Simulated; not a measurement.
Unnamed-code input:

Unnamed-code input:
```yaml
crystal:
  lattice:
    - [7.0761837852, 0.0, 0.0]
    - [-3.5380918926, 6.1281549198, 0.0]
    - [0.0, 0.0, 5.2036926128]
  atoms:
    - { symbol: W, position: [0.0, 0.0, 0.0] }
    - { symbol: Si, position: [0.3340274505, 0.0, 0.7360881554] }
    - { symbol: Si, position: [0.3340274505, 0.0, 0.2639118446] }
    - { symbol: Si, position: [0.3340274505, 0.3340274505, 0.7360881554] }
    - { symbol: Si, position: [0.3340274505, 0.3340274505, 0.2639118446] }
    - { symbol: Si, position: [0.0, 0.3340274505, 0.7360881554] }
    - { symbol: Si, position: [0.0, 0.3340274505, 0.2639118446] }
    - { symbol: Si, position: [0.6659725495, 0.0, 0.7360881554] }
    - { symbol: Si, position: [0.6659725495, 0.0, 0.2639118446] }
    - { symbol: Si, position: [0.6659725495, 0.6659725495, 0.7360881554] }
    - { symbol: Si, position: [0.6659725495, 0.6659725495, 0.2639118446] }
    - { symbol: Si, position: [0.0, 0.6659725495, 0.7360881554] }
    - { symbol: Si, position: [0.0, 0.6659725495, 0.2639118446] }
kpoints:
  mp_grid: { grid: [7, 7, 8] }
basis: { xc_grid: 2 }
hamiltonian:
  xc: pbe
  dispersion: d3bj
  pseudopotentials: { paw: { folder: ./paw }, kind: paw }
scf:
  occupations: { method: gaussian, width: 0.05 }
relax:
  f_tol: 0.01
  max_steps: 60
  cell: { stress_tol: 0.015 }
output: { eigenvalues: true }
```

Output (shortened):

```
Relaxation: its limit of steps is 60 (relax.max_steps)
Pseudopotentials: kind: paw
Pseudopotential: W, paw, valence charge 14
Pseudopotential: Si, paw, valence charge 4
Functional definition: PBE
Crystal: 13 atoms, lattice volume = 225.653 Å³
Basis set: ecut = 420 eV, 4415 PW (Γ), exchange–correlation on 96×96×72 points (8 copies of the dense FFT grid, shifted against one another)
Bands: 44, of which v1, the nominal top of the filled ones, is band 31 counted from 1 (30 counted from 0)
Symmetry: 24 space group operations
Space group: P6/mmm (ITA 191), of the structure as read, at distance tolerance 6.1e-5 Å
k-points: 40 of 392
Initial density: superposition of atomic densities (chi_scale 0.1, normalization cell, long waves kept (reshape's long-wave potential 0.03 eV rms))
Initial wavefunctions: pseudopotential atomic-orbital guess
Eigensolver: davidson
Functional: x = pbe(κ = 0.804, μ = 0.2195149727645171), c = pbe(β = 0.06672455060314922)
all-band conjugate gradients solve this SCF's bands
SCF 1 converged in 10 iterations: F = -18015.610937 eV  dr2 = 4.94e-9
relax step   1: F+E_penalty+E_count = -18015.61093690 eV  Δ(F+E_penalty+E_count) = +0.000e0 eV  max|allowed force component| = 2.124e-2 eV/Å  Δτ_max = 0.0000 Å  P = -0.080 GPa  Ω = 225.653 Å³  (10 SCF iters, dr2 threshold 1.00e-7 eV, accepted)
density extrapolation: transplant  |δρ|_rms = 3.279e-2 e/Å³  SAD shift = 1.777e-3 e/Å³
Crystal: 13 atoms, lattice volume = 225.083 Å³
Basis set: ecut = 420 eV, 4403 PW (Γ), exchange–correlation on 96×96×72 points (8 copies of the dense FFT grid, shifted against one another)
Initial density: handed on by an earlier stage of this run
Initial wavefunctions: those handed on with the density
the search or the solves at the SCF's close seem to have found levels that the self-consistency loop had missed (the run counts 1) …
SCF 2 converged in 6 iterations: F = -18015.614503 eV  dr2 = 2.08e-9
relax step   2: F+E_penalty+E_count = -18015.61450296 eV  Δ(F+E_penalty+E_count) = -3.566e-3 eV  max|allowed force component| = 8.689e-3 eV/Å  Δτ_max = 0.0030 Å  P = +0.120 GPa  Ω = 225.083 Å³  energy of the carried Pulay correction = +3.198e-5 eV  (6 SCF …
density extrapolation: transplant  |δρ|_rms = 3.272e-2 e/Å³  SAD shift = 1.252e-3 e/Å³
Crystal: 13 atoms, lattice volume = 225.229 Å³
SCF 3 converged in 6 iterations: F = -18015.615500 eV  dr2 = 1.66e-9
relax step   3: F+E_penalty+E_count = -18015.61550043 eV  Δ(F+E_penalty+E_count) = -9.975e-4 eV  max|allowed force component| = 8.306e-3 eV/Å  Δτ_max = 0.0012 Å  P =  0.000 GPa  Ω = 225.229 Å³  energy of the carried Pulay correction = +2.377e-5 eV  (6 SCF …
density extrapolation: transplant  |δρ|_rms = 3.258e-2 e/Å³  SAD shift = 1.892e-4 e/Å³
Crystal: 13 atoms, lattice volume = 225.248 Å³
SCF 4 converged in 6 iterations: F = -18015.615553 eV  dr2 = 5.09e-11
relax step   4: F+E_penalty+E_count = -18015.61555267 eV  Δ(F+E_penalty+E_count) = -5.224e-5 eV  max|allowed force component| = 2.893e-4 eV/Å  Δτ_max = 0.0006 Å  P = -0.005 GPa  Ω = 225.248 Å³  energy of the carried Pulay correction = +2.271e-5 eV  (6 SCF …
Crystal: 13 atoms, lattice volume = 225.248 Å³
Initial wavefunctions: pseudopotential atomic-orbital guess (no wavefunctions were taken with the density)
SCF 5 converged in 9 iterations: F = -18015.615529 eV  dr2 = 1.18e-15
relax step   5: F+E_penalty+E_count = -18015.61552871 eV  Δ(F+E_penalty+E_count) = +2.396e-5 eV  max|allowed force component| = 2.905e-4 eV/Å  Δτ_max = 0.0000 Å  P = -0.005 GPa  Ω = 225.248 Å³  stress off target by 9.03e-3 GPa  SCF on the basis re-selected at …
SCF converged after 9 iterations
Stability not checked: this state was not tested for a lower state beside it, because too few of the mixer's solves of this state at the end of the SCF gave a …
Free energy (F): -18015.615529 eV
Harris-Foulkes:  -18015.615529 eV  (|F-HF|=7.28e-12)
Internal energy: -18015.609119 eV  (E = F + TS)
E sigma→0 (E₀):  -18015.612324 eV
Entropy (-TS):   -0.006410 eV (-0.493 meV/atom)
Fermi energy:    9.023635 eV
--- Per-component energies (eV) ---
  E_band       = -111.376724
  E_kinetic    = 920.764747
  E_local      = -1866.614042  (includes V_loc(G=0)·N_el)
  E_nonlocal   = 247.268523
  E_hartree    = 788.898276
  E_xc         = -950.623707
  E_vxc        = -811.669755  (∫ρ·V_xc dr)
  E_paw        = -14714.347078  (= ΣΔE_a)
  E_vpaw       = -178.923385  (= ΣTr[D̂ρ^β])
  E_aug_tail   = 0.000636  (compensation charges beyond the density's cutoff)
  E_ewald      = -2436.076096
  E_disp       = -4.880379  (pairwise vdW)
  E_smearing   = -0.006410  (= −TS)
  E_closure    = 0.000000  (closes the sum)
  Σ components = -18015.615529   (vs F -18015.615529, Δ=0.00e0)
--- Forces (eV/Å), atoms counted from 1 ---
  atom   1  W      0.00000000     0.00000000     0.00000000
  atom   2  Si     0.00029051     0.00000000     0.00021333
  atom   3  Si     0.00029051     0.00000000    -0.00021333
  atom   4  Si     0.00014525     0.00025159     0.00021333
  atom   5  Si     0.00014525     0.00025159    -0.00021333
  atom   6  Si    -0.00014525     0.00025159     0.00021333
  atom   7  Si    -0.00014525     0.00025159    -0.00021333
  atom   8  Si    -0.00029051     0.00000000     0.00021333
  atom   9  Si    -0.00029051     0.00000000    -0.00021333
  atom  10  Si    -0.00014525    -0.00025159     0.00021333
  atom  11  Si    -0.00014525    -0.00025159    -0.00021333
  atom  12  Si     0.00014525    -0.00025159     0.00021333
  atom  13  Si     0.00014525    -0.00025159    -0.00021333
  max |Σ_I F_I| component: 4.62e-17 eV/Å
--- Stress (GPa, compression-positive) ---
       -0.003494       0.000000       0.000000
        0.000000      -0.003494       0.000000
        0.000000       0.000000      -0.009029
  P = ⅓ Tr σ = -0.0053 GPa (-0.053 kbar)
  The stress holds the Pulay correction. Without it, at fixed plane waves, as pw.x and ABINIT print it: P = -0.0144 GPa
  The stress includes an estimate of the error left by incomplete SCF convergence (largest component 0.0000 GPa).
--- Band table (eV; the first three rows and the last of 40) ---
  k-point 0: bands = ["-65.3627", "-29.6254", "-29.6254", "-29.5783", "-4.2132", "-1.3221", "-1.3221", "-1.2612", "-1.2612", "0.2683", "1.7125", "2.1442", "2.1442", "2.4811", "2.9900", "3.1875", "3.1875", "4.2192", "4.2192", "4.8893", "4.8893", "5.3860", …
  k-point 1: bands = ["-65.3627", "-29.6254", "-29.6254", "-29.5783", "-4.1289", "-1.2537", "-1.2537", "-1.1808", "-1.1808", "-0.3378", "1.8256", "1.8256", "2.0456", "2.5377", "2.5377", "2.9730", "3.0643", "4.6352", "4.6352", "5.2546", "5.2546", "5.6174", …
  k-point 2: bands = ["-65.3627", "-29.6254", "-29.6254", "-29.5785", "-3.8769", "-1.2747", "-1.0530", "-1.0530", "-0.9414", "-0.9414", "1.1855", "1.1855", "1.6114", "1.6114", "2.3928", "3.2844", "4.2054", "4.8966", "4.9969", "4.9969", "5.5374", "5.9607", …
  k-point 39: bands = ["-65.3627", "-29.6254", "-29.6254", "-29.5786", "-2.2189", "-2.0661", "-1.8233", "-1.8190", "-1.3472", "-1.1771", "1.4290", "1.5397", "1.6166", "1.6968", "2.3323", "2.5877", "4.4341", "4.8310", "5.2983", "5.4678", "5.4830", "5.9139", …
  band table: 44 of 44 bands, residual norms ≤ 1.0e-3 eV
--- Relaxed structure (4 steps of the walk, 4 accepted, 1 SCFs on fresh bases) ---
  F+E_penalty+E_count = -18015.61552871 eV   max|allowed force component| = 2.905e-4 eV/Å   (the final SCF, on the basis selected at the relaxed cell)
to start a new deck from the relaxed geometry:
  cell:  # Å, volume = 225.2481 Å³
    - [7.092319669200415, 0.0, 0.0]
    - [-3.5461598346002074, 6.1421290052876065, 0.0]
    - [0.0, 0.0, 5.1707534549352365]
  atoms:
    - { symbol: W, position: [0.0, 0.0, 0.0] }
    - { symbol: Si, position: [0.33414976721128936, 0.0, 0.7369566540752056] }
    - { symbol: Si, position: [0.33414976721128936, 0.0, 0.26304334592479456] }
    - { symbol: Si, position: [0.3341497672112894, 0.3341497672112895, 0.7369566540752056] }
    - { symbol: Si, position: [0.3341497672112894, 0.3341497672112895, 0.26304334592479456] }
    - { symbol: Si, position: [5.551115123125783e-17, 0.3341497672112895, 0.7369566540752056] }
    - { symbol: Si, position: [5.551115123125783e-17, 0.3341497672112895, 0.26304334592479456] }
    - { symbol: Si, position: [0.6658502327887105, 0.0, 0.7369566540752056] }
    - { symbol: Si, position: [0.6658502327887105, 0.0, 0.26304334592479456] }
    - { symbol: Si, position: [0.6658502327887105, 0.6658502327887105, 0.7369566540752056] }
    - { symbol: Si, position: [0.6658502327887105, 0.6658502327887105, 0.26304334592479456] }
    - { symbol: Si, position: [0.0, 0.6658502327887105, 0.7369566540752056] }
    - { symbol: Si, position: [0.0, 0.6658502327887105, 0.26304334592479456] }
```

Cost: roughly 3 core-minutes on shared cores.

The start of the workflow was typed in or built on a structure type; neither database checked (COD, Materials Project) lists it. Its standing as an ambient phase is unchecked. The PBE+D3(BJ) relaxation kept the symmetry of its start; whether a distortion lowers the energy is not shown. No spin polarisation was allowed. Its formation energy is positive at this level, so the cell may be metastable or incomplete. Scalar-relativistic: spin–orbit coupling is off unless named, which matters more the heavier the elements.

Potentials: the earlier of the program's two PAW sets.

The unnamed code is a plane-wave DFT program.
